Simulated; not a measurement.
TiAl:
```
CELL_PARAMETERS angstrom
      1.42529     0.82289     4.63588
     -1.42529     0.82289     4.63588
      0.00000    -1.64579     4.63588
ATOMIC_POSITIONS crystal
  Al 0.00000 0.00000 0.00000
  Ti 0.50000 0.50000 0.50000
```

Relaxed with PBEsol. Special points in fractions of this cell's reciprocal vectors: Γ (0.000, 0.000, 0.000); T (0.500, 0.500, 0.500); H2 (0.812, 0.188, 0.500); H0 (0.500, -0.188, 0.188); L (0.500, 0.000, 0.000); S0 (0.344, -0.344, 0.000); S2 (0.656, 0.000, 0.344); F (0.500, 0.000, 0.500).

Question: List the band energies nearest the Fermi level at these points for PBEsol in a plane-wave PAW code.

Answer: In eV from the Fermi level; about four levels below and three above (degenerate sets whole), none deeper than 8.9 eV; points with the same levels are listed once.

```tsv
k	below	above
Γ	-2.46 -2.01	1.19 1.19 2.65 2.65
T	-8.32 -5.49 -0.60	1.19 1.19 2.71 2.71
H2	-2.66 -1.73 -1.57 -0.64	0.36 1.03 3.34
L	-3.96 -2.84 -2.11 -0.62	1.80 2.91 3.77
S0	-2.39 -1.84 -1.70 -0.66	0.17 1.27 2.98
F	-3.93 -2.90 -1.77	0.13 0.65 2.02
```

Space group R-3m. A made-up cell: these elements were put on the sites of a structure type; neither database checked (COD, Materials Project) lists it. It is not the phase usual at ambient conditions (space group No. 123). Symmetry was held in the PBEsol relaxation. At this level the phase is mechanically unstable. No spin polarisation was allowed.

Potentials: the later of the program's two PAW sets.
